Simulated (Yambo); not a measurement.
```
AlH3
1.0
    2.20370     1.27231     3.90353
   -2.20370     1.27231     3.90353
    0.00000    -2.54461     3.90353
H Al
6 2
Cartesian
 -0.80960   1.14235   4.87941
  0.80960  -1.14235   6.83118
 -0.58451  -1.27231   4.87941
  0.58451   1.27231   6.83118
  1.39410   0.12995   4.87941
 -1.39410  -0.12995   6.83118
  0.00000   0.00000   5.85529
  0.00000   0.00000   0.00000
```

AlH3 (space group R-3c, No. 167): mean Im ε in 1 eV windows above the direct gap of 4.34 eV, for different electron-hole kernels (Yambo, broadening 0.15 eV, PBEsol (Quantum ESPRESSO, PseudoDojo norm-conserving, 72 Ry, no spin-orbit coupling) bands; 6×6×6 mesh, 5 valence and 8 conduction bands, static screening with 29 bands and a 3 Ry block, scissor 1.94 eV, Tamm-Dancoff; field along x).

```
window (eV)  independent quasiparticles  RPA (no attraction)  BSE
-----------  --------------------------  -------------------  ---
4.3 to 5.3                          0.2                  0.1  0.5
5.3 to 6.3                          0.5                  0.4  3.3
6.3 to 7.3                          2.9                  1.9   19
7.3 to 8.3                           11                  7.7  7.4
8.3 to 9.3                          8.5                  7.8  4.6
9.3 to 10.3                         7.1                  7.6  2.1
```

This run doesn't resolve bound excitons or single peaks, so only averages are given, and they too depend on the mesh; weight that the attraction moves below the gap isn't listed. All transitions below 12.29 eV are in the band window. The scissor comes from a G0W0 run whose convergence isn't established.

Geometry of the Materials Project entry, not relaxed at this level.
